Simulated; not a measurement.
One crystal and one scan (energy against volume) at two levels, PBE (plane waves to 420 eV, PAW, scalar-relativistic) and r2SCAN (plane waves to 500 eV, PAW, scalar-relativistic), each from its own relaxed cell. The cell shown is that of PBE.

SiSe2 (SiS2 type, space group Ibam)

```xyz
6
Lattice="-3.3074 5.6346 2.9663 3.3074 -5.6346 2.9663 3.3074 5.6346 -2.9663" Properties=species:S:1:pos:R:3 pbc="T T T"
Se     2.0562     4.3967     0.0000
Se    -2.0562     4.3967     2.9663
Se     5.3636     1.2379     0.0000
Se     1.2513     1.2379     2.9663
Si     0.0000     0.0000     1.4831
Si     0.0000     0.0000     4.4494
```

Equation-of-state scan: isotropic scaling of the cell above, V₀ being its volume. The atoms relax within the cell's symmetry.

Energies are smeared free energies. SiSe2 was relaxed with its symmetry unable to fall. SiSe2 crystallises in this structure, whose chains are held together largely by dispersion forces. PBE lacks these, so its cell comes out too large across the chains. With the shape held, the modulus is that of even scaling; a crystal free to change shape is softer. Percentages come from the unrounded values.

Results of PBE:

| Item | Value |
|---|---|
| Lattice constant a (Å) | 6.615 |
| Lattice constant b (Å) | 11.27 |
| Lattice constant c (Å) | 5.933 |
| Relaxed volume (Å³/atom) | 36.85 |
| Bulk modulus at fixed cell shape B₀ (third-order Birch-Murnaghan fit) (GPa) | 8.5 |
| Pressure derivative B₀′ (fit) | 1.7 |

Question: Estimate the r2SCAN values.

Answer: 
```
quantity                                                                     r2SCAN     PBE − r2SCAN
---------------------------------------------------------------------------  ------  ---------------
Lattice constant a (Å)                                                        6.241  +0.374 (+6.0 %)
Lattice constant b (Å)                                                        10.00    +1.27 (+13 %)
Lattice constant c (Å)                                                        5.878  +0.055 (+0.9 %)
Relaxed volume (Å³/atom)                                                      30.56    +6.29 (+21 %)
Bulk modulus at fixed cell shape B₀ (third-order Birch-Murnaghan fit) (GPa)    13.6     -5.1 (-37 %)
Pressure derivative B₀′ (fit)                                                   3.5     -1.8 (-50 %)
```

PBE gives the higher value for: lattice constant a; lattice constant b; lattice constant c; relaxed volume. PBE gives the lower value for: bulk modulus at fixed cell shape B₀; pressure derivative B₀′.

(A scan under strain: stresses follow from slopes of the energy per volume, elastic moduli from its curvatures.)
